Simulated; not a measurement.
# Property card for two-dimensional Ti$_{2}$F$_{2}$N

Ti2F2N:
```
CELL_PARAMETERS angstrom
      3.06112     0.00000     0.00000
     -1.53056     2.65101     0.00000
      0.00000     0.00000    36.00000
ATOMIC_POSITIONS crystal
  F  0.33333 0.66667 0.43575
  Ti 0.66667 0.33333 0.47041
  N  0.00000 0.00000 0.50000
  Ti 0.33333 0.66667 0.52959
  F  0.66667 0.33333 0.56425
```
Free-standing layer in the xy plane with vacuum along z and no interaction between images.

Method: plane-wave PAW PBE. Lattice and atoms are relaxed at this level; other levels are named.

**Structure**

```json
{
 "In-plane lattice": "a = 3.061 Å",
 "distance_between_the_outermost_nuclei": "4.63 Å"
}
```

**Electronic structure**

```json
{
  "electronic_character": "metallic",
  "work_function": "4.46 eV"
}
```

**Phonons**

```json
{
  "highest_zone_centre_frequency": "19.73 THz",
  "Dynamical stability at Γ": "no clearly imaginary mode"
}
```

Space group P-3m1 (M2XT2 MXene (fcc sites)-type). The layer was typed in or built on a layer type; whether it exists free-standing was not checked. Symmetry was held in the PBE relaxation. The workflow began spin-polarised and lost its moments. The compound may be a true metal, but semilocal functionals without U, or a wrong spin order, can also close a gap. As this level gives no gap, phonon frequencies hold no LO–TO term and depend on the k-mesh and smearing (Fermi–Dirac, 0.1 eV here).

Potentials: the later of the program's two PAW sets.
